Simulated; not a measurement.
Input:

Input:
```yaml
crystal:
  lattice:
    - [2.4303149135, 0.0, 0.0]
    - [-1.2151574567, 2.1047144543, 0.0]
    - [0.0, 0.0, 26.0]
  periodic: [true, true, false]
  atoms:
    - { symbol: Cu, position: [0.0, 0.0, 0.5] }
kpoints:
  mp_grid: { grid: [30, 30, 1] }
basis: { xc_grid: 2 }
hamiltonian:
  xc: pbe
  pseudopotentials: { kind: paw }
scf:
  occupations: { method: gaussian, width: 0.1 }
relax:
  f_tol: 0.002
  max_steps: 80
  cell: { stress_2d_tol: 0.01 }
output:
  eigenvalues: true
```

Output (shortened):

```
Pseudopotential: Cu, paw, valence charge 19
Functional definition: PBE
Crystal: 1 atoms, lattice volume = 132.993 Å³
Basis set: ecut = 420 eV, 2505 PW (Γ), exchange–correlation on 36×36×360 points (8 copies of the dense FFT grid, shifted against one another)
Bands: 14, of which v1, the nominal top of the filled ones, is band 10 counted from 1 (9 counted from 0)
Symmetry: 24 space group operations
Space group: P6/mmm (ITA 191), of the structure as read, at distance tolerance 5.1e-5 Å
k-points: 91 of 900
SCF iter   1: F=—  HF=-6624.453713 eV  |F-HF|=—  |Δ(HF+E_count)|=         —  Δρ=1.63e-3  dr2=3.88e-3  ethr=1.77e-3  ⟨swp⟩=8.2  Hψ=8656  notcnv=0
preconditioner: auto → LDOS
SCF iter   2: F=—  HF=-6624.456098 eV  |F-HF|=—  |Δ(HF+E_count)|=   2.38e-3  Δρ=4.25e-3  dr2=1.32e-2  ethr=2.04e-5  ⟨swp⟩=3.1  Hψ=3768  notcnv=0  defer=42
SCF iter   3: F=—  HF=-6624.454329 eV  |F-HF|=—  |Δ(HF+E_count)|=   1.77e-3  Δρ=1.64e-3  dr2=2.04e-3  ethr=2.04e-5  ⟨swp⟩=2.6  Hψ=2610  notcnv=0  defer=42
SCF iter   4: F=—  HF=-6624.453844 eV  |F-HF|=—  |Δ(HF+E_count)|=   4.85e-4  Δρ=9.45e-5  dr2=6.74e-6  ethr=1.07e-5  ⟨swp⟩=2.8  Hψ=2031  notcnv=0  defer=42
SCF iter   5: F=—  HF=-6624.453848 eV  |F-HF|=—  |Δ(HF+E_count)|=   4.52e-6  Δρ=1.65e-5  dr2=5.00e-7  ethr=3.55e-8  ⟨swp⟩=3.1  Hψ=2482  notcnv=0  defer=38
iter 6 did not close the SCF: its close was put off until two iterations running show no level that it waits for move by more than its bar …
SCF iter   6: F=-6624.453849 eV  HF=-6624.453849 eV  |F-HF|=4.23e-8  |Δ(HF+E_count)|=   6.43e-7  Δρ=5.59e-6  dr2=3.17e-8  ethr=5.26e-10  ⟨swp⟩=13.0  Hψ=7928  notcnv=0
iter 7 did not close the SCF: its close was put off until two iterations running show no level that it waits for move by more than its bar …
SCF iter   7: F=-6624.453849 eV  HF=-6624.453849 eV  |F-HF|=6.04e-10  |Δ(HF+E_count)|=   6.94e-8  Δρ=2.11e-6  dr2=2.55e-9  ethr=1.67e-10  ⟨swp⟩=6.0  Hψ=5855  notcnv=0
iter 8 did not close the SCF: its close was put off until two iterations running show no level that it waits for move by more than its bar …
SCF iter   8: F=-6624.453849 eV  HF=-6624.453849 eV  |F-HF|=4.37e-11  |Δ(HF+E_count)|=   1.05e-9  Δρ=4.39e-7  dr2=9.22e-11  ethr=1.34e-11  ⟨swp⟩=3.9  Hψ=5224  notcnv=0
SCF iter   9: F=-6624.453849 eV  HF=-6624.453849 eV  |F-HF|=2.27e-11  |Δ(HF+E_count)|=  1.44e-10  Δρ=6.31e-8  dr2=1.95e-12  ethr=1.00e-12  ⟨swp⟩=3.0  Hψ=4606  notcnv=0
SCF 1 converged in 9 iterations: F = -6624.453849 eV  dr2 = 1.95e-12
relax step   1: F+E_penalty+E_count = -6624.45384905 eV  Δ(F+E_penalty+E_count) = +0.000e0 eV  max|allowed force component| = 0.000e0 eV/Å  Δτ_max = 0.0000 Å  P = -0.032 N/m  Ω = 132.993 Å³  fix = [c, alpha, beta]  reactions: c +0.000 N/m  (9 SCF iters, dr2 …
Crystal: 1 atoms, lattice volume = 132.965 Å³
iter 1 solved again at ethr=2.62e-9 eV; its pass at ethr=3.10e-3 eV (dr2=4.98e-7 eV) is discarded
SCF iter   1: F=—  HF=-6624.453852 eV  |F-HF|=—  |Δ(HF+E_count)|=         —  Δρ=2.74e-5  dr2=6.11e-7  ethr=2.62e-9  ⟨swp⟩=3.1  Hψ=7927  notcnv=0
preconditioner: auto → LDOS
SCF iter   2: F=—  HF=-6624.453853 eV  |F-HF|=—  |Δ(HF+E_count)|=   1.18e-6  Δρ=6.93e-5  dr2=3.52e-6  ethr=2.62e-9  ⟨swp⟩=2.5  Hψ=2259  notcnv=0
SCF iter   3: F=—  HF=-6624.453853 eV  |F-HF|=—  |Δ(HF+E_count)|=   1.16e-7  Δρ=9.38e-6  dr2=6.57e-8  ethr=2.62e-9  ⟨swp⟩=2.7  Hψ=2296  notcnv=0
iter 4 did not close the SCF: its close was put off until two iterations running show no level that it waits for move by more than its bar …
SCF iter   4: F=-6624.453853 eV  HF=-6624.453853 eV  |F-HF|=7.39e-9  |Δ(HF+E_count)|=   1.50e-8  Δρ=3.03e-7  dr2=4.08e-11  ethr=1.35e-11  ⟨swp⟩=8.1  Hψ=8482  notcnv=0
iter 5 did not close the SCF: its close was put off until two iterations running show no level that it waits for move by more than its bar …
SCF iter   5: F=-6624.453853 eV  HF=-6624.453853 eV  |F-HF|=1.88e-10  |Δ(HF+E_count)|=   7.22e-9  Δρ=2.21e-8  dr2=6.32e-13  ethr=1.00e-12  ⟨swp⟩=4.4  Hψ=5458  notcnv=0
SCF iter   6: F=-6624.453853 eV  HF=-6624.453853 eV  |F-HF|=4.64e-11  |Δ(HF+E_count)|=  1.77e-10  Δρ=1.37e-8  dr2=1.70e-13  ethr=1.00e-12  ⟨swp⟩=3.1  Hψ=4294  notcnv=0
SCF 2 converged in 6 iterations: F = -6624.453853 eV  dr2 = 1.70e-13
relax step   2: F+E_penalty+E_count = -6624.45385310 eV  Δ(F+E_penalty+E_count) = -4.056e-6 eV  max|allowed force component| = 0.000e0 eV/Å  Δτ_max = 0.0000 Å  P = -0.021 N/m  Ω = 132.965 Å³  energy of the carried Pulay correction = +2.266e-6 eV  fix = [c, …
Crystal: 1 atoms, lattice volume = 132.910 Å³
iter 1 solved again at ethr=1.03e-8 eV; its pass at ethr=3.10e-3 eV (dr2=1.95e-6 eV) is discarded
SCF iter   1: F=—  HF=-6624.453858 eV  |F-HF|=—  |Δ(HF+E_count)|=         —  Δρ=5.42e-5  dr2=2.39e-6  ethr=1.03e-8  ⟨swp⟩=3.1  Hψ=7900  notcnv=0
preconditioner: auto → LDOS
SCF iter   2: F=—  HF=-6624.453860 eV  |F-HF|=—  |Δ(HF+E_count)|=   2.06e-6  Δρ=1.37e-4  dr2=1.37e-5  ethr=1.03e-8  ⟨swp⟩=2.5  Hψ=2262  notcnv=0
SCF iter   3: F=—  HF=-6624.453859 eV  |F-HF|=—  |Δ(HF+E_count)|=   1.29e-6  Δρ=1.86e-5  dr2=2.57e-7  ethr=1.03e-8  ⟨swp⟩=2.7  Hψ=2290  notcnv=0
iter 4 did not close the SCF: its close was put off until two iterations running show no level that it waits for move by more than its bar …
SCF iter   4: F=-6624.453859 eV  HF=-6624.453859 eV  |F-HF|=1.85e-8  |Δ(HF+E_count)|=   6.31e-8  Δρ=5.89e-7  dr2=1.55e-10  ethr=5.95e-12  ⟨swp⟩=9.4  Hψ=9252  notcnv=0
iter 5 did not close the SCF: its close was put off until two iterations running show no level that it waits for move by more than its bar …
SCF iter   5: F=-6624.453859 eV  HF=-6624.453859 eV  |F-HF|=5.93e-10  |Δ(HF+E_count)|=   1.81e-8  Δρ=4.09e-8  dr2=2.26e-12  ethr=1.00e-12  ⟨swp⟩=5.1  Hψ=5867  notcnv=0
iter 6 did not close the SCF: its close was put off until two iterations running show no level that it waits for move by more than its bar …
SCF iter   6: F=-6624.453859 eV  HF=-6624.453859 eV  |F-HF|=6.46e-11  |Δ(HF+E_count)|=  4.80e-10  Δρ=2.45e-8  dr2=5.74e-13  ethr=1.00e-12  ⟨swp⟩=4.4  Hψ=5067  notcnv=0
iter 7 did not close the SCF: its close was put off until two iterations running show no level that it waits for move by more than its bar …
SCF iter   7: F=-6624.453859 eV  HF=-6624.453859 eV  |F-HF|=7.28e-12  |Δ(HF+E_count)|=  4.55e-11  Δρ=3.97e-9  dr2=1.29e-14  ethr=1.00e-12  ⟨swp⟩=2.2  Hψ=3740  notcnv=0
SCF iter   8: F=-6624.453859 eV  HF=-6624.453859 eV  |F-HF|=2.46e-11  |Δ(HF+E_count)|=  9.09e-13  Δρ=1.07e-10  dr2=1.28e-17  ethr=1.00e-12  ⟨swp⟩=2.0  Hψ=3679  notcnv=0
SCF 3 converged in 8 iterations: F = -6624.453859 eV  dr2 = 1.28e-17
relax step   3: F+E_penalty+E_count = -6624.45385900 eV  Δ(F+E_penalty+E_count) = -5.899e-6 eV  max|allowed force component| = 0.000e0 eV/Å  Δτ_max = 0.0000 Å  P = +0.000 N/m  Ω = 132.910 Å³  energy of the carried Pulay correction = +6.753e-6 eV  fix = [c, …
Crystal: 1 atoms, lattice volume = 132.910 Å³
iter 1 solved again at ethr=2.08e-6 eV; its pass at ethr=3.10e-3 eV (dr2=3.95e-4 eV) is discarded
SCF iter   1: F=—  HF=-6624.453851 eV  |F-HF|=—  |Δ(HF+E_count)|=         —  Δρ=2.30e-6  dr2=3.77e-9  ethr=2.08e-6  ⟨swp⟩=4.2  Hψ=12459  notcnv=0
preconditioner: auto → LDOS
SCF iter   2: F=—  HF=-6624.453852 eV  |F-HF|=—  |Δ(HF+E_count)|=   1.14e-6  Δρ=1.14e-5  dr2=1.01e-7  ethr=1.99e-11  ⟨swp⟩=5.8  Hψ=4328  notcnv=0
SCF iter   3: F=—  HF=-6624.453852 eV  |F-HF|=—  |Δ(HF+E_count)|=   1.10e-8  Δρ=1.76e-6  dr2=2.60e-9  ethr=1.99e-11  ⟨swp⟩=2.3  Hψ=2250  notcnv=0
SCF iter   4: F=—  HF=-6624.453852 eV  |F-HF|=—  |Δ(HF+E_count)|=   2.77e-9  Δρ=8.19e-7  dr2=5.67e-10  ethr=1.37e-11  ⟨swp⟩=2.4  Hψ=1909  notcnv=0
SCF iter   5: F=—  HF=-6624.453852 eV  |F-HF|=—  |Δ(HF+E_count)|=  2.16e-10  Δρ=5.68e-8  dr2=2.81e-12  ethr=2.99e-12  ⟨swp⟩=3.1  Hψ=2384  notcnv=0
SCF iter   6: F=—  HF=-6624.453852 eV  |F-HF|=—  |Δ(HF+E_count)|=  6.37e-12  Δρ=3.42e-8  dr2=7.97e-13  ethr=1.48e-14 (applied; sched 1.00e-12)  ⟨swp⟩=2.9  Hψ=2540  notcnv=0
SCF iter   7: F=-6624.453852 eV  HF=-6624.453852 eV  |F-HF|=3.37e-11  |Δ(HF+E_count)|=  6.37e-12  Δρ=1.25e-8  dr2=1.28e-13  ethr=1.00e-12  ⟨swp⟩=8.7  Hψ=6486  notcnv=0
SCF 4 converged in 7 iterations: F = -6624.453852 eV  dr2 = 1.28e-13
relax step   4: F+E_penalty+E_count = -6624.45385195 eV  Δ(F+E_penalty+E_count) = +7.050e-6 eV  max|allowed force component| = 0.000e0 eV/Å  Δτ_max = 0.0000 Å  P = +0.000 N/m  Ω = 132.910 Å³  fix = [c, alpha, beta]  reactions: c +0.000 N/m  stress off target …
basis re-selected at this cell: Δ(F+E_penalty+E_count) = +7.050e-6 eV, ΔP = +0.000 N/m vs the last step
SCF converged after 7 iterations
Free energy (F): -6624.453852 eV
Harris-Foulkes:  -6624.453852 eV  (|F-HF|=3.37e-11)
Internal energy: -6624.451142 eV  (E = F + TS)
E sigma→0 (E₀):  -6624.452497 eV
Entropy (-TS):   -0.002710 eV (-2.710 meV/atom)
Fermi energy:    -4.881948 eV
--- Per-component energies (eV) ---
  E_band       = -755.176502
  E_kinetic    = 299.869725
  E_local      = -42764.081957  (includes V_loc(G=0)·N_el)
  E_nonlocal   = 391.828738
  E_hartree    = 20943.315693
  E_xc         = -88.236005
  E_vxc        = -113.696404  (∫ρ·V_xc dr)
  E_paw        = -1664.955075  (= ΣΔE_a)
  E_vpaw       = -455.728249  (= ΣTr[D̂ρ^β])
  E_aug_tail   = 0.000298  (compensation charges beyond the density's cutoff)
  E_ewald      = 16257.807439
  E_smearing   = -0.002710  (= −TS)
  E_closure    =  0.000000  (closes the sum)
  Σ components = -6624.453852   (vs F -6624.453852, Δ=0.00e0)
  [band-id]    e_kinetic+e_local+e_nonlocal+2·e_hartree+e_vxc+e_vpaw+e_augmentation_tail = -755.176462   (vs E_band -755.176502, Δ=3.98e-5)
--- Forces (eV/Å), atoms counted from 1 ---
  atom   1  Cu     0.00000000     0.00000000     0.00000000
  max |Σ_I F_I| component: 0.0 eV/Å
--- 2D stress c σ (N/m, compression-positive) ---
        0.000254       0.000000       0.000000
        0.000000       0.000254       0.000000
        0.000000       0.000000       0.000000
  P = ½ c Tr σ = 0.0003 N/m
--- Band table (eV; the first three rows and the last of 91) ---
  k-point 0: bands = ["-116.6940", "-74.1018", "-74.1018", "-73.8533", "-11.1299", "-7.1654", "-7.1654", "-7.1052", "-5.9334", "-5.9334", "-4.3376", "-0.3650 (-0.3689°)", "0.0769", "0.5797"]
  k-point 1: bands = ["-116.6938", "-74.1034", "-74.1022", "-73.8531", "-11.0885", "-7.1768", "-7.1498", "-7.0950", "-5.9858", "-5.9365", "-4.2572", "-0.3288 (-0.3326°)", "0.1156", "0.6168"]
  k-point 2: bands = ["-116.6932", "-74.1082", "-74.1034", "-73.8525", "-10.9649", "-7.2097", "-7.1035", "-7.0648", "-6.1194", "-5.9458", "-4.0391", "-0.2201 (-0.2239°)", "0.2314", "0.7283"]
  k-point 90: bands = ["-116.6728", "-74.2049", "-74.2049", "-73.8329", "-7.4789", "-7.4789", "-7.0547", "-7.0547", "-6.2200", "1.8218", "1.8218", "3.5613", "6.5532", "8.4820"]
  ° read free of the cell's end (the report's vacuum.weakly_bound_levels)
--- Relaxed structure (3 steps of the walk, 3 accepted, 1 SCFs on fresh bases) ---
  F+E_penalty+E_count = -6624.45385195 eV   max|allowed force component| = 0.000e0 eV/Å   (the final SCF, on the basis selected at the relaxed cell)
  cell:  # Å, volume = 132.9097 Å³
    - [2.429553196927457, -2.8858451611326906e-11, 0.0]
    - [-1.2147765984387362, 2.1040547883993037, 0.0]
    - [0.0, 0.0, 26.0]
  atoms:
    - { symbol: Cu, position: [0.0, 0.0, 0.5] }
```

Cost: about 30 core-seconds (a rough figure) on shared cores.

The layer was typed in or built on a layer type; whether it exists free-standing was not checked. It is flat by the symmetry kept. Symmetry was held in the PBE relaxation; its stability against distortions is not shown here. No spin polarisation was allowed.

Potentials: the later of the program's two PAW sets.

The program is a plane-wave DFT code.
